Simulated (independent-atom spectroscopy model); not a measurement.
Simulated: angle-resolved photoelectron peak ratio of a uniform film on a substrate, with effective attenuation lengths from TPP-2M inelastic mean free paths (nominal band gaps) corrected for elastic scattering by the single-scattering albedo, Dirac-Hartree-Slater cross sections, magic-angle geometry in the dipole approximation. Angles are from the surface normal. Film HfO₂ (9.16 g/cm³) on Al₂O₃ (3.95 g/cm³), photon energy 9251.7 eV, peaks Hf 3p3/2 (film) and Al 1s (substrate).

Attenuation lengths: 7.53 nm for the film peak in the film, 8.04 nm for the substrate peak in the film and 12.7 nm in the substrate.

Q: The model is R = R∞·[1 − exp(−d/(L_f cos θ))]/exp(−d/(L_s cos θ)), with L_f and L_s the lengths of the film and substrate peaks in the film, and R∞ = 1.974 the ratio of the two bulk signals. How thick is the film?

| emission angle (°) | film/substrate ratio |
| --- | --- |
| 0 | 0.237 |
| 10 | 0.241 |
| 20 | 0.253 |
| 30 | 0.276 |
| 40 | 0.314 |
| 45 | 0.343 |
| 50 | 0.380 |
| 55 | 0.430 |

A: d = 0.86 nm. At normal emission 1 − exp(−d/L_f) = 0.108 and exp(−d/L_s) = 0.899, which gives R ≈ 0.237.
